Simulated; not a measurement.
Input file for the program:

Input:
```yaml
crystal:
  lattice:
    - [1.5431, -6.7242, 0.0]
    - [1.5431, 6.7242, 0.0]
    - [0.0, 0.0, 2.981]
  atoms:
    - { symbol: Si, position: [0.69871, 0.30129, 0.25] }
    - { symbol: Si, position: [0.30129, 0.69871, 0.75] }
    - { symbol: B, position: [0.46636, 0.53364, 0.75] }
    - { symbol: B, position: [0.53364, 0.46636, 0.25] }
    - { symbol: Ta, position: [0.08953, 0.91047, 0.75] }
    - { symbol: Ta, position: [0.91047, 0.08953, 0.25] }
kpoints:
  mp_grid: { grid: [8, 8, 8] }
basis: { xc_grid: 2 }
hamiltonian:
  xc: pbesol
  pseudopotentials: { paw: { folder: ./paw }, kind: paw }
scf:
  occupations: { method: gaussian, width: 0.05 }
relax:
  f_tol: 0.02
  max_steps: 150
  cell: {}
output: { eigenvalues: true }
```

Output (shortened):

```
basis.fft_grid_basis auto: the FFT boxes are laid along the combinations [[1, 1, 0], [0, 1, 0], [0, 0, 1]] of the cell's own vectors, 3.086, 6.899 and 2.981 Å …
Pseudopotential: Si, paw, valence charge 4
Pseudopotential: B, paw, valence charge 3
Pseudopotential: Ta, paw, valence charge 13
Functional definition: PBEsol
Crystal: 6 atoms, lattice volume = 61.862 Å³
Basis set: ecut = 420 eV, 1211 PW (Γ), FFT grids on a1+a2, a2, a3, exchange–correlation on 48×96×40 points (8 copies of the dense FFT grid, shifted against one another)
Bands: 26, of which v1, the nominal top of the filled ones, is band 20 counted from 1 (19 counted from 0)
Symmetry: 8 space group operations
Space group: Cmcm (ITA 63), of the structure as read, at distance tolerance 4.0e-5 Å
k-points: 105 of 512
SCF 1 converged in 7 iterations: F = -21165.458583 eV  dr2 = 6.60e-9
relax step   1: F+E_penalty+E_count = -21165.45858312 eV  Δ(F+E_penalty+E_count) = +0.000e0 eV  max|allowed force component| = 4.152e0 eV/Å  Δτ_max = 0.0000 Å  P = +40.285 GPa  Ω = 61.862 Å³  (7 SCF iters, dr2 threshold 1.00e-7 eV, accepted)
Crystal: 6 atoms, lattice volume = 67.732 Å³
Basis set: ecut = 420 eV, 1349 PW (Γ), FFT grids on a1+a2, a2, a3, exchange–correlation on 48×96×40 points (8 copies of the dense FFT grid, shifted against one another)
SCF 2 converged in 6 iterations: F = -21166.842246 eV  dr2 = 5.32e-8
relax step   2: F+E_penalty+E_count = -21166.84224560 eV  Δ(F+E_penalty+E_count) = -1.384e0 eV  max|allowed force component| = 4.882e-1 eV/Å  Δτ_max = 0.1295 Å  P = +5.279 GPa  Ω = 67.732 Å³  energy of the carried Pulay correction = -2.771e-3 eV  (6 SCF …
Crystal: 6 atoms, lattice volume = 69.381 Å³
Basis set: ecut = 420 eV, 1385 PW (Γ), FFT grids on a1+a2, a2, a3, exchange–correlation on 48×96×40 points (8 copies of the dense FFT grid, shifted against one another)
SCF 3 converged in 5 iterations: F = -21166.874696 eV  dr2 = 1.21e-7
relax step   3: F+E_penalty+E_count = -21166.87469615 eV  Δ(F+E_penalty+E_count) = -3.245e-2 eV  max|allowed force component| = 3.181e-1 eV/Å  Δτ_max = 0.0298 Å  P = -1.008 GPa  Ω = 69.381 Å³  energy of the carried Pulay correction = -3.505e-3 eV  (5 SCF …
Crystal: 6 atoms, lattice volume = 69.099 Å³
Basis set: ecut = 420 eV, 1373 PW (Γ), FFT grids on a1+a2, a2, a3, exchange–correlation on 48×96×40 points (8 copies of the dense FFT grid, shifted against one another)
SCF 4 converged in 5 iterations: F = -21166.883650 eV  dr2 = 1.14e-8
relax step   4: F+E_penalty+E_count = -21166.88364984 eV  Δ(F+E_penalty+E_count) = -8.954e-3 eV  max|allowed force component| = 4.782e-2 eV/Å  Δτ_max = 0.0108 Å  P = -0.107 GPa  Ω = 69.099 Å³  energy of the carried Pulay correction = -3.381e-3 eV  (5 SCF …
Crystal: 6 atoms, lattice volume = 69.060 Å³
SCF 5 converged in 4 iterations: F = -21166.884052 eV  dr2 = 1.28e-8
relax step   5: F+E_penalty+E_count = -21166.88405174 eV  Δ(F+E_penalty+E_count) = -4.019e-4 eV  max|allowed force component| = 2.757e-2 eV/Å  Δτ_max = 0.0012 Å  P = +0.017 GPa  Ω = 69.060 Å³  energy of the carried Pulay correction = -3.364e-3 eV  (4 SCF …
Crystal: 6 atoms, lattice volume = 69.063 Å³
SCF 6 converged in 3 iterations: F = -21166.884100 eV  dr2 = 3.89e-8
relax step   6: F+E_penalty+E_count = -21166.88410025 eV  Δ(F+E_penalty+E_count) = -4.851e-5 eV  max|allowed force component| = 3.259e-3 eV/Å  Δτ_max = 0.0015 Å  P = -0.010 GPa  Ω = 69.063 Å³  energy of the carried Pulay correction = -3.365e-3 eV  (3 SCF …
Crystal: 6 atoms, lattice volume = 69.063 Å³
Basis set: ecut = 420 eV, 1373 PW (Γ), FFT grids on a1+a2, a2, a3, exchange–correlation on 48×96×48 points (8 copies of the dense FFT grid, shifted against one another)
SCF 7 converged in 5 iterations: F = -21166.889321 eV  dr2 = 3.53e-11
relax step   7: F+E_penalty+E_count = -21166.88932147 eV  Δ(F+E_penalty+E_count) = -5.221e-3 eV  max|allowed force component| = 1.518e-3 eV/Å  Δτ_max = 0.0000 Å  P = +0.061 GPa  Ω = 69.063 Å³  stress off target by 1.13e-1 GPa  SCF on the basis re-selected at …
Crystal: 6 atoms, lattice volume = 69.081 Å³
SCF 8 converged in 3 iterations: F = -21166.889323 eV  dr2 = 1.73e-8
relax step   8: F+E_penalty+E_count = -21166.88932275 eV  Δ(F+E_penalty+E_count) = -1.276e-6 eV  max|allowed force component| = 1.500e-3 eV/Å  Δτ_max = 0.0001 Å  P = -0.002 GPa  Ω = 69.081 Å³  energy of the carried Pulay correction = -6.919e-6 eV  (3 SCF …
Crystal: 6 atoms, lattice volume = 69.081 Å³
SCF 9 converged in 4 iterations: F = -21166.889331 eV  dr2 = 2.62e-11
relax step   9: F+E_penalty+E_count = -21166.88933061 eV  Δ(F+E_penalty+E_count) = -7.860e-6 eV  max|allowed force component| = 1.481e-3 eV/Å  Δτ_max = 0.0000 Å  P = -0.002 GPa  Ω = 69.081 Å³  stress off target by 7.64e-3 GPa  SCF on the basis re-selected at …
SCF converged after 4 iterations
Stability not checked: this state was not tested for a lower state beside it, because too few of the mixer's solves of this state at the end of the SCF gave a …
Free energy (F): -21166.889331 eV
Harris-Foulkes:  -21166.889331 eV  (|F-HF|=1.82e-11)
Internal energy: -21166.888474 eV  (E = F + TS)
E sigma→0 (E₀):  -21166.888902 eV
Entropy (-TS):   -0.000856 eV (-0.143 meV/atom)
Fermi energy:    17.201682 eV
--- Per-component energies (eV) ---
  E_band       = -136.518680
  E_kinetic    = 981.019553
  E_local      = -1521.286336  (includes V_loc(G=0)·N_el)
  E_nonlocal   = 42.077585
  E_hartree    = 615.433731
  E_xc         = -822.810728
  E_vxc        = -650.293709  (∫ρ·V_xc dr)
  E_paw        = -17508.605962  (= ΣΔE_a)
  E_vpaw       = -218.903627  (= ΣTr[D̂ρ^β])
  E_aug_tail   = 0.000275  (compensation charges beyond the density's cutoff)
  E_ewald      = -2953.236561
  E_core_change = 0.519969  (= ΣΔE_core)
  E_smearing   = -0.000856  (= −TS)
  E_closure    = 0.000000  (closes the sum)
  Σ components = -21166.889331   (vs F -21166.889331, Δ=0.00e0)
--- Forces (eV/Å), atoms counted from 1 ---
  atom   1  Si     0.00000000    -0.00148061     0.00000000
  atom   2  Si     0.00000000     0.00148061     0.00000000
  atom   3  B      0.00000000     0.00063120     0.00000000
  atom   4  B      0.00000000    -0.00063120     0.00000000
  atom   5  Ta     0.00000000     0.00090567     0.00000000
  atom   6  Ta     0.00000000    -0.00090567     0.00000000
  max |Σ_I F_I| component: 1.08e-19 eV/Å
--- Stress (GPa, compression-positive) ---
       -0.007644       0.000000       0.000000
        0.000000       0.003466       0.000000
        0.000000       0.000000      -0.002956
  P = ⅓ Tr σ = -0.0024 GPa (-0.024 kbar)
--- Band table (eV; the first three rows and the last of 105) ---
  k-point 0: bands = ["-50.8059", "-50.7832", "-17.6184", "-17.3965", "-17.3383", "-17.2605", "-17.2603", "-17.1684", "2.8673", "5.8622", "6.4886", "12.0366", "12.8052", "13.0574", "13.2366", "13.8112", "14.3230", "14.9216", "15.6730", "18.0411", "18.6598", …
  k-point 1: bands = ["-50.8028", "-50.7819", "-17.6042", "-17.3885", "-17.3411", "-17.3347", "-17.2384", "-17.2222", "3.1260", "6.0092", "6.7699", "11.5364", "12.1453", "13.1040", "13.3182", "13.9298", "14.4024", "14.9018", "15.4331", "17.6547", "17.7162", …
  k-point 2: bands = ["-50.7950", "-50.7790", "-17.5786", "-17.4725", "-17.3680", "-17.3365", "-17.3268", "-17.2517", "3.8702", "6.4398", "7.5339", "9.8960", "11.6148", "12.3137", "13.1747", "13.9402", "14.3876", "14.5419", "16.5906", "16.9750", "17.1334", …
  k-point 104: bands = ["-50.7795", "-50.7795", "-17.6429", "-17.6429", "-17.3361", "-17.3361", "-17.3272", "-17.3272", "6.7749", "6.7749", "7.3560", "7.3560", "12.0779", "12.0779", "12.7954", "12.7954", "13.4872", "13.4872", "16.7598", "16.7598", "17.5381", …
--- Relaxed structure (7 steps of the walk, 7 accepted, 2 SCFs on fresh bases) ---
  F+E_penalty+E_count = -21166.88933061 eV   max|allowed force component| = 1.481e-3 eV/Å   (the final SCF, on the basis selected at the relaxed cell)
  cell:  # Å, volume = 69.0813 Å³
    - [1.6289878006992762, -6.713270716815991, 0.0]
    - [1.6289878006992762, 6.713270716815991, 0.0]
    - [0.0, 0.0, 3.158481662082518]
  atoms:
    - { symbol: Si, position: [0.702416286115721, 0.2975837138842792, 0.25] }
    - { symbol: Si, position: [0.2975837138842792, 0.702416286115721, 0.75] }
    - { symbol: B, position: [0.4667737884064721, 0.5332262115935279, 0.75] }
    - { symbol: B, position: [0.5332262115935279, 0.4667737884064721, 0.25] }
    - { symbol: Ta, position: [0.09783213417671122, 0.9021678658232888, 0.75] }
    - { symbol: Ta, position: [0.9021678658232888, 0.09783213417671122, 0.25] }
```

Cost: around 90 core-seconds (rough) on shared cores.

The start of the workflow was typed in or built on a structure type; neither database checked (COD, Materials Project) lists it. Whether it is the stable phase at ambient conditions was not checked. Symmetry was held in the PBEsol relaxation; whether a distortion lowers the energy is not shown. The run is not spin-polarised. Scalar-relativistic: spin–orbit coupling is off unless named, which matters more the heavier the elements.

Potentials: the earlier of the program's two PAW sets. The files were generated under PBE; for other functionals the program regenerates the frozen cores, and for LDA and PBEsol the local potential too.

The program is a plane-wave DFT code.
